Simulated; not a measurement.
Mg2TiO4 (spinel, space group No. 227) under volume change, the unnamed program at the r²SCAN level (PAW), atoms relaxed in a fixed cubic cell at each volume.

| V (Å³/atom) | E − E(relaxed) (meV/atom) | P (GPa) | gap on the k-mesh (eV) |
|---|---|---|---|
| 9.571 | 52.1 | 19.17 | 5.22 |
| 9.887 | 21.9 | 11.75 | 5.14 |
| 10.202 | 5.2 | 5.40 | 5.07 |
| 10.518 | 0.0 | -0.01 | 5.00 |
| 10.833 | 4.7 | -4.64 | 4.91 |
| 11.149 | 17.9 | -8.59 | 4.82 |
| 11.464 | 38.2 | -11.96 | 4.72 |

What does a third-order Birch–Murnaghan fit give for V₀, B₀ and B′?

V₀ = 10.52 Å³/atom, B₀ = 167 GPa, B′ = 4.2.

How does the gap respond to pressure near equilibrium?

dE_g/d ln V ≈ -2.8 eV, so dE_g/dP = −(dE_g/d ln V)/B₀ ≈ 17 meV/GPa (for the gap sampled on this mesh).

Space group Fd-3m (normal spinel: all Mg on octahedral sites, Ti on tetrahedral ones). Real Mg2TiO4 is an inverse spinel, with Ti on octahedral sites, so these values belong to a hypothetical cation order. The cell is a constructed one: a structure type filled with these elements; neither database checked (COD, Materials Project) lists it. Its standing as an ambient phase is unchecked. Symmetry was held in the r²SCAN relaxation; whether a distortion lowers the energy is not shown. The run is not spin-polarised.

Potentials: the earlier of the program's two PAW sets. The files were generated under PBE; for other functionals the program regenerates the frozen cores, and for LDA and PBEsol the local potential too.
